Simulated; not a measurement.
ScPt3 in space group I4/mmm (No. 139; Pt on 2b, Pt on 4d, Sc on 2a) under volume change, DFT-PBEsol with PAW potentials, shape and atoms relaxed at each volume.

```tsv
V (Å³/atom)	E − E(relaxed) (meV/atom)	P (GPa)
14.260	102.9	25.67
14.730	42.9	15.55
15.200	___	___
15.671	0.0	0.00
16.141	8.9	-5.92
16.611	33.8	-10.85
17.081	___	___
```

Q: Some entries are withheld; supply them.

A: 
- 17.081, E − E(relaxed) (meV/atom): 71.8
- 17.081, P (GPa): -14.96
- 15.200, E − E(relaxed) (meV/atom): 10.1
- 15.200, P (GPa): 7.08

Q: What does a third-order Birch–Murnaghan fit give for V₀, B₀ and B′?

A: V₀ = 15.67 Å³/atom, B₀ = 215 GPa, B′ = 5.0.

The cell is a constructed one: a structure type filled with these elements; neither database checked (COD, Materials Project) lists it. COD files the formula under space group No. 221. Whether it is the stable phase at ambient conditions was not checked. The PBEsol relaxation kept the symmetry of its start; its stability against distortions is not shown here. The run is not spin-polarised. Spin–orbit coupling is left out wherever it is not named.

Potentials: the earlier of the program's two PAW sets. The files were generated under PBE; for other functionals the program regenerates the frozen cores, and for LDA and PBEsol the local potential too.
